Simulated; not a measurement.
Input file for the program:

Input:
```yaml
crystal:
  lattice:
    - [3.1917733424, 0.0, 0.0]
    - [-1.5958866712, 2.7641567977, 0.0]
    - [0.0, 0.0, 40.0]
  periodic: [true, true, false]
  atoms:
    - { symbol: H, position: [0.3333333333, 0.6666666667, 0.4152981904] }
    - { symbol: O, position: [0.3333333333, 0.6666666667, 0.4396055818] }
    - { symbol: Ti, position: [0.6666666667, 0.3333333333, 0.4713333987] }
    - { symbol: C, position: [0.0, 0.0, 0.5] }
    - { symbol: Ti, position: [0.3333333333, 0.6666666667, 0.5286666013] }
    - { symbol: O, position: [0.6666666667, 0.3333333333, 0.5603944182] }
    - { symbol: H, position: [0.6666666667, 0.3333333333, 0.5847018096] }
kpoints:
  mp_grid: { grid: [24, 24, 1] }
basis: { xc_grid: 2 }
hamiltonian:
  xc: pbe
  pseudopotentials: { kind: paw }
scf:
  occupations: { method: gaussian, width: 0.05 }
relax:
  f_tol: 0.005
  max_steps: 150
output:
  eigenvalues: true
  stress: true
  write_potential: true
  volumetric_format: []
```

Output (shortened):

```
WARN output.stress: scf.convergence.dr2_threshold = 2.5e-8 eV (the default of a walk held to its f_tol) is looser than the 7e-10 eV advised for a printed …
Pseudopotential: H, paw, valence charge 1
Pseudopotential: O, paw, valence charge 6
Pseudopotential: Ti, paw, valence charge 12
Pseudopotential: C, paw, valence charge 4
Functional definition: PBE
Crystal: 7 atoms, lattice volume = 352.902 Å³
Basis set: ecut = 420 eV, 6973 PW (Γ), exchange–correlation on 48×48×540 points (8 copies of the dense FFT grid, shifted against one another)
Bands: 28, of which v1, the nominal top of the filled ones, is band 21 counted from 1 (20 counted from 0)
Symmetry: 12 space group operations
Space group: P-3m1 (ITA 164), of the structure as read, at distance tolerance 7.1e-5 Å
k-points: 61 of 576
SCF 1 converged in 12 iterations: F = -6421.530505 eV  dr2 = 8.06e-8
relax step   1: F+E_penalty+E_count = -6421.53050455 eV  Δ(F+E_penalty+E_count) = +0.000e0 eV  max|allowed force component| = 5.326e-1 eV/Å  Δτ_max = 0.0000 Å  (12 SCF iters, dr2 threshold 6.25e-7 eV, accepted)
Crystal: 7 atoms, lattice volume = 352.902 Å³
SCF 2 converged in 8 iterations: F = -6421.559008 eV  dr2 = 6.73e-6
relax step   2: F+E_penalty+E_count = -6421.55900758 eV  Δ(F+E_penalty+E_count) = -2.850e-2 eV  max|allowed force component| = 3.460e-1 eV/Å  Δτ_max = 0.0922 Å  (8 SCF iters, dr2 threshold 1.77e-5 eV, accepted)
Crystal: 7 atoms, lattice volume = 352.902 Å³
SCF 3 converged in 7 iterations: F = -6421.571114 eV  dr2 = 5.20e-7
relax step   3: F+E_penalty+E_count = -6421.57111431 eV  Δ(F+E_penalty+E_count) = -1.211e-2 eV  max|allowed force component| = 2.089e-2 eV/Å  Δτ_max = 0.0319 Å  (7 SCF iters, dr2 threshold 7.48e-6 eV, accepted)
Crystal: 7 atoms, lattice volume = 352.902 Å³
SCF 4 converged in 6 iterations: F = -6421.571134 eV  dr2 = 4.37e-9
relax step   4: F+E_penalty+E_count = -6421.57113373 eV  Δ(F+E_penalty+E_count) = -1.942e-5 eV  max|allowed force component| = 7.861e-3 eV/Å  Δτ_max = 0.0011 Å  (6 SCF iters, accepted)
Crystal: 7 atoms, lattice volume = 352.902 Å³
SCF 5 converged in 5 iterations: F = -6421.571135 eV  dr2 = 7.75e-9
relax step   5: F+E_penalty+E_count = -6421.57113502 eV  Δ(F+E_penalty+E_count) = -1.295e-6 eV  max|allowed force component| = 7.232e-4 eV/Å  Δτ_max = 0.0002 Å  (5 SCF iters, accepted)
WARN: The output density's exchange-correlation potential varies sharply where the density is thin …
SCF converged after 5 iterations
Stability not checked: this state was not tested for a lower state beside it, because too few of the mixer's solves of this state at the end of the SCF gave a …
Free energy (F): -6421.571135 eV
Harris-Foulkes:  -6421.571135 eV  (|F-HF|=4.30e-9)
Internal energy: -6421.566612 eV  (E = F + TS)
E sigma→0 (E₀):  -6421.568874 eV
Entropy (-TS):   -0.004523 eV (-0.646 meV/atom)
Fermi energy:    -1.568922 eV
--- Per-component energies (eV) ---
  E_band       = -911.636722
  E_kinetic    = 1010.562615
  E_local      = -147537.938494  (includes V_loc(G=0)·N_el)
  E_nonlocal   = 139.110724
  E_hartree    = 73205.447625
  E_xc         = -409.096861
  E_vxc        = -515.711962  (∫ρ·V_xc dr)
  E_paw        = -2510.107868  (= ΣΔE_a)
  E_vpaw       = -418.522423  (= ΣTr[D̂ρ^β])
  E_aug_tail   = 0.002770  (compensation charges beyond the density's cutoff)
  E_ewald      = 69680.452877
  E_smearing   = -0.004523  (= −TS)
  E_closure    =  0.000000  (closes the sum)
  Σ components = -6421.571135   (vs F -6421.571135, Δ=0.00e0)
--- Forces (eV/Å), atoms counted from 1 ---
  atom   1  H      0.00000000     0.00000000     0.00008587
  atom   2  O      0.00000000     0.00000000    -0.00072325
  atom   3  Ti     0.00000000     0.00000000     0.00061105
  atom   4  C      0.00000000     0.00000000     0.00000000
  atom   5  Ti     0.00000000     0.00000000    -0.00061105
  atom   6  O      0.00000000     0.00000000     0.00072325
  atom   7  H      0.00000000     0.00000000    -0.00008587
  max |Σ_I F_I| component: 1.85e-17 eV/Å
--- 2D stress c σ (N/m, compression-positive) ---
       -7.870028       0.000000       0.000000
        0.000000      -7.870028       0.000000
        0.000000       0.000000       0.000000
  P = ½ c Tr σ = -7.8700 N/m
--- Band table (eV; the first three rows and the last of 61) ---
  k-point 0: bands = ["-59.1811", "-59.1088", "-35.6607", "-35.3160", "-35.2962", "-35.2962", "-35.2341", "-35.2341", "-23.1289", "-23.1069", "-13.3289", "-11.1889", "-10.1948", "-6.7184", "-6.7184", "-6.3773", "-6.3773", "-5.3894", "-3.8847", "-3.8847", …
  k-point 1: bands = ["-59.1803", "-59.1086", "-35.6590", "-35.3266", "-35.2980", "-35.2906", "-35.2381", "-35.2343", "-23.1239", "-23.1025", "-13.3079", "-11.1776", "-10.2104", "-6.7189", "-6.7136", "-6.4378", "-6.3807", "-5.3465", "-3.9680", "-3.9101", …
  k-point 2: bands = ["-59.1780", "-59.1079", "-35.6542", "-35.3482", "-35.3031", "-35.2843", "-35.2493", "-35.2350", "-23.1096", "-23.0898", "-13.2457", "-11.1446", "-10.2550", "-6.7257", "-6.7004", "-6.5903", "-6.3911", "-5.2445", "-4.1897", "-3.9783", …
  k-point 60: bands = ["-59.1119", "-59.1119", "-35.5593", "-35.5593", "-35.5271", "-35.3612", "-35.3173", "-35.3173", "-22.8176", "-22.8176", "-11.7425", "-10.6192", "-10.6192", "-7.6862", "-7.6751", "-7.3526", "-7.3526", "-5.5424", "-5.5424", "-4.4743", …
  ° read free of the cell's end (the report's vacuum.weakly_bound_levels)
--- Relaxed structure (5 steps of the walk, 5 accepted, 0 SCFs on fresh bases) ---
  F+E_penalty+E_count = -6421.57113502 eV   max|allowed force component| = 7.232e-4 eV/Å
  cell:  # Å, volume = 352.9025 Å³
    - [3.191773342434429, 0.0, 0.0]
    - [-1.5958866712172144, 2.7641567976701835, 0.0]
    - [0.0, 0.0, 40.0]
  atoms:
    - { symbol: H, position: [0.3333333333333333, 0.6666666666666666, 0.416842537648288] }
    - { symbol: O, position: [0.3333333333333333, 0.6666666666666666, 0.4410987072573685] }
    - { symbol: Ti, position: [0.6666666666666666, 0.3333333333333333, 0.47234545206908407] }
    - { symbol: C, position: [0.0, 0.0, 0.49999999999999994] }
    - { symbol: Ti, position: [0.3333333333333333, 0.6666666666666666, 0.5276545479309158] }
    - { symbol: O, position: [0.6666666666666666, 0.3333333333333333, 0.5589012927426315] }
    - { symbol: H, position: [0.6666666666666666, 0.3333333333333333, 0.5831574623517118] }
```

Cost: very roughly 4 core-minutes on shared cores.

This run is a variant of the relaxed cell: strain +4 % along x, +4 % along y, atoms relaxed.

The layer was typed in or built on a layer type; whether it exists free-standing was not checked. The strained cell keeps its size and symmetry.

Potentials: the later of the program's two PAW sets.

The program is a plane-wave DFT code.
